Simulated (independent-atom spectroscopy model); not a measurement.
Simulated: angle-resolved photoelectron peak ratio of a uniform film on a substrate, with effective attenuation lengths from TPP-2M inelastic mean free paths (nominal band gaps) corrected for elastic scattering by the single-scattering albedo, Dirac-Hartree-Slater cross sections, magic-angle geometry in the dipole approximation. Angles are from the surface normal. Film Au (17.12 g/cm³) on Al₂O₃ (3.95 g/cm³), photon energy 9251.7 eV, peaks Au 3p3/2 (film) and Al 1s (substrate).

Attenuation lengths: 4.89 nm for the film peak in the film, 5.68 nm for the substrate peak in the film and 12.7 nm in the substrate.

Task: The model is R = R∞·[1 − exp(−d/(L_f cos θ))]/exp(−d/(L_s cos θ)), with L_f and L_s the lengths of the film and substrate peaks in the film, and R∞ = 3.470 the ratio of the two bulk signals. How thick is the film?

```csv
emission angle (°),film/substrate ratio
0,0.619
10,0.629
20,0.662
30,0.722
40,0.824
45,0.899
50,0.998
55,1.13
```

Result: d = 0.82 nm. At normal emission 1 − exp(−d/L_f) = 0.154 and exp(−d/L_s) = 0.866, which gives R ≈ 0.619.
